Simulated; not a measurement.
The relaxed structure here is a generated cell of InP: the first start was made by placing the elements on the sites of a structure type, and the end was not matched to a known phase here, so it may be hypothetical. Known forms of InP include space group No. 216.

A relaxed structure of InP. Calculation: r2SCAN (plane waves to 500 eV, PAW, scalar-relativistic).

```xyz
4
Lattice="3.8737 0.0000 0.0000 0.0000 3.8737 0.0000 0.0000 0.0000 6.9901" Properties=species:S:1:pos:R:3 pbc="T T T"
In     0.0000     1.9368     0.0000
In     1.9368     0.0000     3.4951
P      0.0000     0.0000     1.7475
P      0.0000     0.0000     5.2426
```

### Question
Determine the symmetry and give the standard cell with its independent sites.

### Answer
Space group P4₂/mmc (No. 131); a = b = 3.8737 Å, c = 6.9901 Å, α = β = γ = 90.00°

```csv
atom,site,symmetry,x,y,z
In,2c,mmm.,0.0000,0.5000,0.0000
P,2e,-4m2,0.0000,0.0000,0.2500
```

### Question
Give the shortest distances between elements (the closest pairs, up to four, under 3.6 Å).

### Answer
In–P 2.61 Å; P–P 3.50 Å.

| Item | Result |
|---|---|
| Volume per atom | 26.22 Å³ |
| Band gap | no gap (metallic) |
| Density of states at the Fermi level | about 0.57 states/eV/atom (0.05 eV Fermi–Dirac broadening, 12×12×7 k-mesh) |

No spin polarisation in the result.

The run could not lower the symmetry of its start; a shaken copy of this end point relaxes with r2SCAN to Fdd2 (No. 43), 0.39 eV/atom lower.
